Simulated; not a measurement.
AlN:
```xyz
4
Lattice="3.1303 0.0000 0.0000 -1.5651 2.7109 0.0000 0.0000 0.0000 5.0181" Properties=species:S:1:pos:R:3 pbc="T T T"
Al     1.5651     0.9036     0.0169
Al     0.0000     1.8073     2.5260
N      1.5651     0.9036     3.1204
N      0.0000     1.8073     0.6114
```

Relaxed with PBE.

Problem. Give charges and volumes of the independent atoms from Bader basins, DFT-PBE with PAW potentials.

Solution. 

```json
[
 {"atom": "Al1", "Bader charge (e)": "+2.43", "Bader volume (Å³)": "4.0"},
 {"atom": "N3", "Bader charge (e)": "-2.43", "Bader volume (Å³)": "17.3"}
]
```

Space group P6_3mc (wurtzite). The cell was relaxed with PBE under the symmetry of its start; phonons on a q-mesh show no instability.

Potentials: the later of the program's two PAW sets.
